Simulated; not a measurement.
Input file for the program:

Input:
```yaml
crystal:
  lattice:
    - [2.9522018823, 0.0, 0.0]
    - [-1.4761009412, 2.5566818272, 0.0]
    - [0.0, 0.0, 4.8112200532]
  atoms:
    - { symbol: Ti, position: [0.6666666667, 0.3333333333, 0.2688088914] }
    - { symbol: Ti, position: [0.3333333333, 0.6666666667, 0.7311911086] }
    - { symbol: O, position: [0.0, 0.0, 0.0] }
kpoints:
  mp_grid: { grid: [16, 16, 9] }
  band_path:
    path:
      - [[0.0, 0.0, 0.0], [0.5, 0.0, 0.0], [0.3333333333, 0.3333333333, 0.0], [0.0, 0.0, 0.0], [0.0, 0.0, 0.5], [0.5, 0.0, 0.5], [0.3333333333, 0.3333333333, 0.5], [0.0, 0.0, 0.5]]  # Γ-M-K-Γ-A-L-H-A
      - [[0.5, 0.0, 0.5], [0.5, 0.0, 0.0]]  # L-M
      - [[0.3333333333, 0.3333333333, 0.5], [0.3333333333, 0.3333333333, 0.0]]  # H-K
    npoints: 12
hamiltonian:
  xc: r2scan
  pseudopotentials: { kind: paw }
scf:
  n_extra_bands: 8
  convergence: { dr2_threshold: 0.0000000001 }
  occupations: { method: gaussian, width: 0.05 }
checkpoint: { write: metal.run }
output:
  forces: true
  stress: true
  eigenvalues: true
  cutoff_correction: 700 eV
  dos:
    e_range: [-15.0, 12.0]
    de: 0.05
    nscf_kmesh: { grid: [24, 24, 13] }
    projected: { site_lists: { cell: [O, Ti] } }
```

Output (shortened):

```
Pseudopotential: Ti, paw, valence charge 12
Pseudopotential: O, paw, valence charge 6
Functional definition: r2SCAN
Crystal: 3 atoms, lattice volume = 36.314 Å³
Basis set: ecut = 500 eV, 941 PW (Γ), exchange–correlation on 96×96×144 points (64 copies of the dense FFT grid, shifted against one another)
Bands: 23, of which v1, the nominal top of the filled ones, is band 15 counted from 1 (14 counted from 0)
Symmetry: 12 space group operations
Space group: P-3m1 (ITA 164), of the structure as read, at distance tolerance 3.3e-5 Å
k-points: 234 of 2304
SCF iter   1: F=—  HF=-5580.585314 eV  |F-HF|=—  |Δ(HF+E_count)|=         —  Δρ=1.96e-2  dr2=1.37e-1  dr2_τ=1.02e-1  ethr=1.77e-3  ⟨swp⟩=4.6  Hψ=20088  notcnv=0
preconditioner: auto → Kerker (q_TF=auto, 2.643 Å⁻¹)
SCF iter   2: F=—  HF=-5580.696898 eV  |F-HF|=—  |Δ(HF+E_count)|=   1.12e-1  Δρ=8.06e-3  dr2=2.51e-2  dr2_τ=2.10e-3  ethr=4.58e-4  ⟨swp⟩=2.0  Hψ=10426  notcnv=0  defer=338
SCF iter   3: F=—  HF=-5580.696977 eV  |F-HF|=—  |Δ(HF+E_count)|=   7.91e-5  Δρ=3.87e-3  dr2=7.52e-3  dr2_τ=2.96e-4  ethr=8.36e-5  ⟨swp⟩=2.0  Hψ=7388  notcnv=0  defer=338
SCF iter   4: F=—  HF=-5580.697127 eV  |F-HF|=—  |Δ(HF+E_count)|=   1.50e-4  Δρ=1.49e-3  dr2=9.16e-4  dr2_τ=7.17e-5  ethr=2.51e-5  ⟨swp⟩=2.0  Hψ=7658  notcnv=0  defer=338
SCF iter   5: F=—  HF=-5580.697016 eV  |F-HF|=—  |Δ(HF+E_count)|=   1.11e-4  Δρ=7.47e-4  dr2=2.92e-4  dr2_τ=2.66e-5  ethr=3.05e-6  ⟨swp⟩=2.0  Hψ=6668  notcnv=0  defer=338
SCF iter   6: F=—  HF=-5580.696969 eV  |F-HF|=—  |Δ(HF+E_count)|=   4.70e-5  Δρ=2.40e-4  dr2=2.43e-5  dr2_τ=8.58e-7  ethr=9.72e-7  ⟨swp⟩=2.0  Hψ=6386  notcnv=0  defer=338
SCF iter   7: F=—  HF=-5580.696966 eV  |F-HF|=—  |Δ(HF+E_count)|=   2.78e-6  Δρ=5.02e-5  dr2=7.68e-7  dr2_τ=5.40e-8  ethr=8.10e-8  ⟨swp⟩=2.0  Hψ=6567  notcnv=0  defer=338
SCF iter   8: F=—  HF=-5580.696966 eV  |F-HF|=—  |Δ(HF+E_count)|=   3.21e-7  Δρ=9.91e-6  dr2=3.15e-8  dr2_τ=1.58e-9  ethr=2.56e-9  ⟨swp⟩=2.0  Hψ=6509  notcnv=0  defer=338
SCF iter  11: F=-5580.696966 eV  HF=-5580.696966 eV  |F-HF|=1.82e-12  |Δ(HF+E_count)|=  1.46e-11  Δρ=2.30e-7  dr2=1.24e-11  dr2_τ=2.00e-12  ethr=1.00e-12  ⟨swp⟩=8.0  Hψ=18030  notcnv=0
SCF 1 converged in 11 iterations: F = -5580.696966 eV  dr2 = 1.24e-11
NSCF: frozen V_eff on 111 k-points
NSCF: frozen V_eff on 715 k-points
SCF converged after 11 iterations
Free energy (F): -5580.696966 eV
Harris-Foulkes:  -5580.696966 eV  (|F-HF|=1.82e-12)
Internal energy: -5580.695751 eV  (E = F + TS)
E sigma→0 (E₀):  -5580.696359 eV
Entropy (-TS):   -0.001215 eV (-0.405 meV/atom)
Estimated correction to a cutoff of 700 eV: -0.009288 eV
Fermi energy:    15.489504 eV
--- Per-component energies (eV) ---
  E_band       = -290.393537
  E_kinetic    = 725.151797
  E_local      = -1746.118958  (includes V_loc(G=0)·N_el)
  E_nonlocal   = 61.242352
  E_hartree    = 707.626389
  E_xc         = -261.439350
  E_vxc        = -373.962630  (∫ρ·V_xc dr)
  E_paw        = -2273.345859  (= ΣΔE_a)
  E_vpaw       = -396.781532  (= ΣTr[D̂ρ^β])
  E_aug_tail   = 0.001140  (compensation charges beyond the density's cutoff)
  E_vtau       = 24.821496  (kinetic-family band-sum trace: ∫τ·v_τ [+ j·A + Jᵃ·Aᵃ] dr)
  E_ewald      = -2793.274408
  E_core_change = -0.538855  (= ΣΔE_core)
  E_smearing   = -0.001215  (= −TS)
  E_closure    =  0.000000  (closes the sum)
  Σ components = -5580.696966   (vs F -5580.696966, Δ=0.00e0)
  [band-id]    e_kinetic+e_local+e_nonlocal+2·e_hartree+e_vxc+e_vpaw+e_augmentation_tail+e_vtau = -290.393556   (vs E_band -290.393537, Δ=-1.88e-5)
--- Forces (eV/Å), atoms counted from 1 ---
  atom   1  Ti     0.00000000     0.00000000     0.00011812
  atom   2  Ti     0.00000000     0.00000000    -0.00011812
  atom   3  O      0.00000000     0.00000000     0.00000000
  max |Σ_I F_I| component: 1.85e-17 eV/Å
--- Stress (GPa, compression-positive) ---
        0.000502       0.000000       0.000000
        0.000000       0.000502       0.000000
        0.000000       0.000000      -0.003554
  P = ⅓ Tr σ = -0.0008 GPa (-0.008 kbar)
--- Band table (eV; the first three rows and the last of 234) ---
  k-point 0: bands = ["-44.2184", "-44.0893", "-19.8251", "-19.1469", "-19.1469", "-19.0751", "-19.0617", "-19.0617", "-7.0527", "7.3960", "9.0795", "9.0795", "11.3387", "15.1254", "15.6866", "16.0577", "16.0577", "16.5916", "16.5916", "16.7888", "16.7888", "19.5282", "19.5282"]
  k-point 1: bands = ["-44.2153", "-44.0924", "-19.8041", "-19.1455", "-19.1455", "-19.0986", "-19.0631", "-19.0631", "-7.0459", "7.3345", "9.0717", "9.0717", "11.4946", "14.9294", "15.8799", "16.0247", "16.0247", "16.5500", "16.5500", "16.9638", "16.9638", "19.4203", "19.4203"]
  k-point 2: bands = ["-44.2067", "-44.1011", "-19.7435", "-19.1656", "-19.1415", "-19.1415", "-19.0671", "-19.0671", "-7.0289", "7.1908", "9.0522", "9.0522", "11.9136", "14.5865", "15.8977", "15.8977", "16.1938", "16.7089", "16.7089", "17.2168", "17.2168", "19.1173", "19.1173"]
  k-point 233: bands = ["-44.0740", "-44.0692", "-19.5982", "-19.5936", "-19.4929", "-19.4432", "-19.1734", "-19.1634", "-6.5607", "7.3255", "7.5875", "8.1717", "13.9375", "14.4549", "14.4850", "16.5929", "16.7273", "17.1874", "18.2137", "18.3711", "18.6504", …
```

Cost: around 90 core-seconds (rough) on shared cores.

The workflow started from an entry of the Crystallography Open Database (COD). Its standing as an ambient phase is unchecked. The r²SCAN relaxation kept the symmetry of its start; its stability against distortions is not shown here. No spin polarisation was allowed. Without spin polarisation and U, an open-shell compound can come out a false metal.

Potentials: the later of the program's two PAW sets.

The program is a plane-wave DFT code.
